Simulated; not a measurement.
A starting guess for MgSe:

```xyz
2
Lattice="0.0000 2.9721 2.9721 2.9721 0.0000 2.9721 2.9721 2.9721 0.0000" Properties=species:S:1:pos:R:3 pbc="T T T"
Se     4.4581     4.4581     4.4581
Mg     0.0000     0.0000     0.0000
```

What pressure does plane-wave PAW PBEsol find here?

-0.2 GPa.

Cell and atoms are relaxed under the start's symmetry. What changes?

The volume shrinks by 0.3 % and the energy changes by 0 meV/atom; space group F-43m. Structure at the end of this first relaxation, on a coarse k-mesh:
```xyz
2
Lattice="0.0000 2.9689 2.9689 2.9689 0.0000 2.9689 2.9689 2.9689 0.0000" Properties=species:S:1:pos:R:3 pbc="T T T"
Se     4.4533     4.4533     4.4533
Mg     0.0000     0.0000     0.0000
```

A made-up cell: these elements were put on the sites of a structure type; the Crystallography Open Database copy checked does not list it. COD files the formula under space group No. 225, so this cell is another polymorph or a model. Its standing as an ambient phase is unchecked. The PBEsol relaxation kept the symmetry of its start; whether a distortion lowers the energy is not shown.

Potentials: the later of the program's two PAW sets.
